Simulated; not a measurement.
Relaxed TiRu (CsCl type):

```
CELL_PARAMETERS angstrom
      6.04196     0.00000     0.00000
      3.02098     3.02098     0.00000
      0.00000     0.00000     3.02098
ATOMIC_POSITIONS crystal
  Ti 0.00000 0.00000 0.00000
  Ti 0.50000 0.00000 0.00000
  Ru 0.00000 0.50000 0.50000
  Ru 0.50000 0.50000 0.50000
```

The atoms are displaced by Q × the pattern below (from a DFPT mode at M = (0.5, 0.5, 0.0), largest move 1; Q in Å), at fixed cell. It is one choice among 2 degenerate patterns. (q is in reciprocal vectors of the primitive cell; the cell shown is doubled to hold the pattern.)

```json
[
 {"atom": "Ti1", "x": "0.000", "y": "1.000", "z": "0.000"},
 {"atom": "Ti2", "x": "0.000", "y": "-1.000", "z": "0.000"},
 {"atom": "Ru3", "x": "-0.285", "y": "0.000", "z": "0.000"},
 {"atom": "Ru4", "x": "0.285", "y": "0.000", "z": "0.000"}
]
```

Calculation: LDA (plane waves to 420 eV, PAW, scalar-relativistic). k mesh 15×15×15 (Γ-centred), Fermi-Dirac smearing 0.05 eV. Energies are smeared free energies. With partly filled bands, energies and forces of such displacements shift with the k mesh and the smearing. TiRu is run without spin polarisation. TiRu was relaxed with its symmetry unable to fall. The zero of ΔE is the undisplaced structure. The last digit holds for this mesh only.

| Q (Å) | ΔE (meV/cell) |
|---|---|
| -0.180 | 630.6 |
| -0.150 | withheld |
| -0.120 | 273.2 |
| -0.090 | 152.2 |
| -0.060 | 67.2 |
| -0.030 | 16.7 |
| 0.000 | 0.0 |
| 0.030 | 16.7 |
| 0.060 | 67.2 |
| 0.090 | 152.2 |
| 0.120 | 273.2 |
| 0.150 | withheld |
| 0.180 | 630.6 |

Problem. Fit an even polynomial form (powers 2, 4) to the given rows and predict ΔE at Q = -0.150.

Solution. Least squares on the 11 given rows: ΔE = (18570)·Q² + (27460)·Q⁴, in meV/cell with Q in Å; root-mean-square residual 0.06 meV/cell. At -0.150 the fit gives 431.7 meV/cell; the calculation gives 431.9 meV/cell, so the interpolation is off by -0.2 (-0.0 %). The quadratic term alone would give 417.8 meV/cell.

(For displaced atoms, the force is minus the slope of the energy, and its curvature is a force constant, which sets phonon frequencies.)
